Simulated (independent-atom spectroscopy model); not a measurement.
Ba₂SiS₄: calculated X-ray and electron spectroscopy data

Density 3.812 g/cm³ (from a DFT-relaxed cell); formula mass 431 g/mol; mass fractions Ba 63.7 %, Si 6.5 %, S 29.8 %.

**Electron backscattering and penetration.** Simulated by single-scattering Monte Carlo in a thick homogeneous target (6000 tracks per energy, so values carry statistical noise): Dirac partial-wave elastic cross sections of free atoms and continuous slowing down by the Joy-Luo formula, without straggling or secondary electrons. Tracks are followed down to 3 % of the beam energy or 100 eV, whichever is larger.

Beam tilt 0° from the normal.

| beam (keV) | backscatter coefficient | mean exit energy / beam energy | depth holding 99 % of tracks (nm) | median deposition depth (nm) | radius holding 90 % of exits (nm) |
| --- | --- | --- | --- | --- | --- |
| 25 | 0.35 | 0.71 | 3500 | 1100 | 2000 |
| 30 | 0.35 | 0.72 | 4900 | 1400 | 2700 |
| 50 | 0.35 | 0.72 | 11000 | 3400 | 6300 |

**Microprobe k-ratios.** k-ratios are calculated against notional pure-element standards by Monte Carlo with 8000 tracks; absorption is included, secondary fluorescence is not, and H to Be give no line.

Beam 10 keV at normal incidence, take-off angle 52.5°.

| line | mass share (%) | k-ratio | k / mass fraction | escaping fraction | mean depth (nm) |
| --- | --- | --- | --- | --- | --- |
| Ba Lα | 63.7 | 0.541 | 0.85 | 0.97 | 170 |
| Si Kα | 6.5 | 0.0657 | 1.01 | 0.79 | 230 |
| S Kα | 29.8 | 0.327 | 1.10 | 0.88 | 220 |

Time and hardware: of two timed runs behind this (inputs of 28 atoms), the shorter took 0.5 s of wall time and the longer 4.5 s, on one thread of Intel Xeon at 2.6 GHz (Ice Lake). The hosts were shared with other jobs, which can slow a run.
